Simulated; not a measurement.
TiS2:
Space group P-3m1 (No. 164); a = 3.4148 Å, b = 3.4148 Å, c = 5.7889 Å, α = 90.00°, β = 90.00°, γ = 120.00°

```json
[
 {"atom": "Ti", "site": "1a", "symmetry": "-3m.", "x": "0.0000", "y": "0.0000", "z": "0.0000"},
 {"atom": "S", "site": "2d", "symmetry": "3m.", "x": "0.3333", "y": "0.6667", "z": "0.2421"}
]
```

Relaxed at zero pressure with DFT-r²SCAN+D4 with PAW potentials.

Task: The volume is raised by 9 % and shape and atoms relax at that volume. What pressure results, and how do the axes share the change?

Result: -1.4 GPa; a 0.7 %, b 0.7 %, c 7.6 %; the energy rises by 9 meV/atom.

Task: The gap sampled on the k-mesh is 0.20 eV before. And after?

Result: 0.31 eV.

Task: Give the new structure.

Result: 
Space group P-3m1 (No. 164); a = b = 3.4377 Å, c = 6.2263 Å, α = β = 90.00°, γ = 120.00°

```csv
atom,site,symmetry,x,y,z
Ti,1a,-3m.,0.0000,0.0000,0.0000
S,2d,3m.,0.3333,0.6667,0.2247
```

The phase is kept; no other phase was compared at this pressure.

Symmetry was held in the r²SCAN+D4 relaxation; phonons on a q-mesh, run only for the zero-pressure structure, show no instability there. The run is not spin-polarised.

Potentials: the later of the program's two PAW sets.
